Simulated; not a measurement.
Input and command of a plane-wave DFT calculation:

```yaml
crystal:
  lattice:
    - [5.9464082371, 0.0, 5.9464082371]
    - [5.9464082371, 5.9464082371, 0.0]
    - [0.0, 5.9464082371, 5.9464082371]
  atoms:
    - { symbol: Cr, position: [0.1297759075, 0.1202240925, 0.1297759075], spin: 3.4 }
    - { symbol: Al, position: [0.1247067872, 0.6252932128, 0.1247067872] }
    - { symbol: Al, position: [0.6215111749, 0.1203158624, 0.1279906988] }
    - { symbol: Al, position: [0.6215111749, 0.6301822639, 0.1279906988] }
    - { symbol: Al, position: [0.1279906988, 0.1203158624, 0.6215111749] }
    - { symbol: Al, position: [0.1279906988, 0.6301822639, 0.6215111749] }
    - { symbol: Al, position: [0.6243838425, 0.1256161575, 0.6243838425] }
    - { symbol: Al, position: [0.6206058095, 0.6293941905, 0.6206058095] }
    - { symbol: Al, position: [0.3729780835, 0.3770219165, 0.3729780835] }
    - { symbol: Al, position: [0.8767506445, 0.376266785, 0.3734143041] }
    - { symbol: Al, position: [0.8767506445, 0.8735682664, 0.3734143041] }
    - { symbol: Al, position: [0.3734143041, 0.376266785, 0.8767506445] }
    - { symbol: Al, position: [0.3734143041, 0.8735682664, 0.8767506445] }
    - { symbol: Al, position: [0.8759494345, 0.3740505655, 0.8759494345] }
    - { symbol: Al, position: [0.877535036, 0.872464964, 0.877535036] }
    - { symbol: Pt, position: [-0.0109648267, 0.0020500612, 0.5068647043] }
    - { symbol: Pt, position: [-0.0011224087, 0.5000992022, 0.5009240044] }
    - { symbol: Pt, position: [0.5024020251, 0.0027606943, 0.5024020251] }
    - { symbol: Pt, position: [0.5024020251, 0.4924352556, 0.5024020251] }
    - { symbol: Pt, position: [-0.0003870344, -0.0002742392, -0.0003870344] }
    - { symbol: Pt, position: [-0.0003870344, 0.5010483081, -0.0003870344] }
    - { symbol: Pt, position: [0.5068647043, 0.0020500612, -0.0109648267] }
    - { symbol: Pt, position: [0.5009240044, 0.5000992022, -0.0011224087] }
basis:
  ecutwfc: 420
  xc_grid: 2
kpoints:
  mp_grid: { grid: [3, 3, 3], shift: [0.0, 0.0, 0.0] }
hamiltonian:
  xc: pbe
scf:
  occupations: { method: gaussian, width: 0.1 }
output:
  forces: true
magnetization:
  spin_polarized: true
neb:
  images: 5
  f_tol: 0.05
  max_iterations: 70
  order_check: false
  final_atoms:
    - { symbol: Cr, position: [0.3702239168, -0.1202239168, 0.3702239168] }
    - { symbol: Al, position: [0.1270219032, 0.6229780968, 0.1270219032] }
    - { symbol: Al, position: [0.6232494922, 0.1264318391, 0.1265856823] }
    - { symbol: Al, position: [0.6232494922, 0.6237329865, 0.1265856823] }
    - { symbol: Al, position: [0.1265856823, 0.1264318391, 0.6232494922] }
    - { symbol: Al, position: [0.1265856823, 0.6237329865, 0.6232494922] }
    - { symbol: Al, position: [0.6224649989, 0.1275350011, 0.6224649989] }
    - { symbol: Al, position: [0.6240504684, 0.6259495316, 0.6240504684] }
    - { symbol: Al, position: [0.3752931264, 0.3747068736, 0.3752931264] }
    - { symbol: Al, position: [0.8784888699, 0.3698175999, 0.3720093094] }
    - { symbol: Al, position: [0.8784888699, 0.8796842208, 0.3720093094] }
    - { symbol: Al, position: [0.3720093094, 0.3698175999, 0.8784888699] }
    - { symbol: Al, position: [0.3720093094, 0.8796842208, 0.8784888699] }
    - { symbol: Al, position: [0.8793940788, 0.3706059212, 0.8793940788] }
    - { symbol: Al, position: [0.8756162845, 0.8743837155, 0.8756162845] }
    - { symbol: Pt, position: [-0.0068647117, -0.0020501902, 0.5109650921] }
    - { symbol: Pt, position: [-0.0009240491, 0.4999009319, 0.5011221853] }
    - { symbol: Pt, position: [0.500386961, 0.000274315, 0.500386961] }
    - { symbol: Pt, position: [0.500386961, 0.4989517629, 0.500386961] }
    - { symbol: Pt, position: [-0.0024019616, -0.0027608109, -0.0024019616] }
    - { symbol: Pt, position: [-0.0024019616, 0.5075647342, -0.0024019616] }
    - { symbol: Pt, position: [0.5109650921, -0.0020501902, -0.0068647117] }
    - { symbol: Pt, position: [0.5011221853, 0.4999009319, -0.0009240491] }
```

```bash
dft run input.yaml --threads 4 --pin off --max-ram 8192MiB --backend cpu --events-out ev --progress --plain --runs-dir out
```

Processor: AMD EPYC 9R45 96-Core Processor (Zen 5), 4 threads, on a host shared with other jobs.

**Question.** How long does it run, and how much memory does it take?

**Answer.** About 11 min on 4 threads of AMD EPYC 9R45 96-Core Processor (Zen 5), with other jobs on the host, peak memory 5.6 GiB. It solves 125 bands at 14 k points (the mesh reduced by the symmetry that the task leaves, which can be less than the crystal's) with about 8099 plane waves, in 357 SCF iterations.
